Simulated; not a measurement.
Formation energy of ThOsSi (BaPtSb-type structure)

Computed with an electronic-structure code (plane waves, PAW, 420 eV cutoff): LDA, scalar-relativistic, no spin polarisation, 8×8×8 k-mesh, Gaussian smearing of 0.05 eV; PAW files: the program's generated set soft_2.

This is a trial structure made by placing the elements on a prototype's sites, so it needn't be the stable form.

Symmetry: P-6m2, No. 187, hexagonal system. The conventional cell has a = 4.137 Å, b = 4.137 Å, c = 4.054 Å, α = 90.00°, β = 90.00°, γ = 120.00°. Th (site symmetry -6m2) is surrounded by 6 Si at 3.13 Å and 6 Os at 3.13 Å. Os (site symmetry -6m2) is surrounded by 3 Si at 2.39 Å. Around Si (site symmetry -6m2) lie 3 Os at 2.39 Å. (Neighbours are counted to 15 % beyond the shortest distance.)

The elements were computed in their standard states with the same datasets, cutoff and functional (metals past bismuth relaxed, though not below 94.5 % of their measured volumes, the rest of the way estimated from pressure and bulk modulus). Absolute energies hang on the potentials; compare differences alone.

Energy of the relaxed cell (3 atoms, smearing extrapolated to zero): -24601.030 eV. Elements, in eV/atom: Th -12872.385, Os -11118.489, Si -608.648.

Question: What is the formation energy?

Answer: [-24601.030 − (1 × -12872.385 + 1 × -11118.489 + 1 × -608.648)] / 3 = -0.50 eV/atom, or -48 kJ per mole of atoms.

The value is for 0 K, without zero-point energy. A negative value shows stability against the elements alone, not against other compounds or structures.

For elements this heavy, spin–orbit coupling would shift levels and gaps; it isn't included here.

Wall times with 3 atoms in the input, where recorded: LDA single point, 6.4 s; LDA fixed-volume relaxation (4 runs), 10 to 25 s each. They ran on 4 threads (processor not recorded). The times give a sense of scale, and aren't a controlled comparison. The program was a development build.
